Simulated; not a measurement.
Q: Each is relaxed and computed with an electronic-structure code at the LDA level (PAW). Which is the only metal?
(A) ZrB2, P6/mmm (Zr on 1a, B on 2d)
(B) BAs, wurtzite
(C) SrZrO3, P4mm (Sr on 1b, Zr on 1a, O on 1a, O on 2c)
(D) BN, P6_222 (B on 3d, N on 3c)

A: A, ZrB2, P6/mmm (Zr on 1a, B on 2d). ZrB2: metal; SrZrO3: gap 3.37 eV (indirect); BN: gap 3.65 eV (indirect); BAs: gap 1.05 eV (indirect). Typed or built starts, not in the databases checked: BN, P6_222 (B on 3d, N on 3c). Not the usual ambient phase: BN, P6_222 (B on 3d, N on 3c); BAs, wurtzite. Standing as an ambient phase not checked: SrZrO3, P4mm (Sr on 1b, Zr on 1a, O on 1a, O on 2c). Unstable at this level: SrZrO3, P4mm (Sr on 1b, Zr on 1a, O on 1a, O on 2c). All cells were relaxed under the symmetry of their starts (and spin orders); stability against distortions was not tested throughout. Rows with no word on spin ran without spin polarisation. Spin–orbit coupling is left out wherever it is not named.

Potentials: the later of the program's two PAW sets.
